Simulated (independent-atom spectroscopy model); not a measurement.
**X-ray reflectivity of GaAs / MgO**

Simulated: specular X-ray reflectivity by Parratt recursion with Névot-Croce roughness and Henke factors; no beam divergence or background; θ is the grazing angle of incidence, not 2θ. Photon energy 10000 eV; layers from the top.

```csv
layer,density (g/cm³),thickness (nm),roughness of its top (nm)
GaAs,4.8,31.4,0.47
MgO,3.58,substrate,0.61
```

(θ (°), log₁₀ R): (0.080, -0.01), (0.110, -0.01), (0.140, -0.01), (0.170, -0.02), (0.200, -0.03), (0.230, -0.16), (0.260, -0.99), (0.290, -1.12), (0.320, -1.58), (0.350, -1.68), (0.380, -1.85), (0.410, -2.16), (0.440, -2.21), (0.470, -2.31), (0.500, -2.57), (0.530, -2.65), (0.560, -2.67), (0.590, -2.86), (0.620, -3.03), (0.650, -3.01), (0.680, -3.10), (0.710, -3.31), (0.740, -3.36), (0.770, -3.35), (0.800, -3.50), (0.830, -3.66), (0.860, -3.64), (0.890, -3.68), (0.920, -3.85), (0.950, -3.94), (0.980, -3.91), (1.010, -4.00), (1.040, -4.17), (1.070, -4.19), (1.100, -4.18), (1.130, -4.31), (1.160, -4.44), (1.190, -4.43), (1.220, -4.46), (1.250, -4.60), (1.280, -4.69), (1.310, -4.67), (1.340, -4.74), (1.370, -4.88), (1.400, -4.92), (1.430, -4.91), (1.460, -5.01), (1.490, -5.13), (1.520, -5.14), (1.550, -5.16)

The reflectivity stays below one half from 0.26° on. Away from its ends the grid shows 1 minimum deeper than 0.02 in log₁₀ R, and log₁₀ R is -5.2 at 1.55°. Above the critical angle this step would barely resolve the fastest fringes.
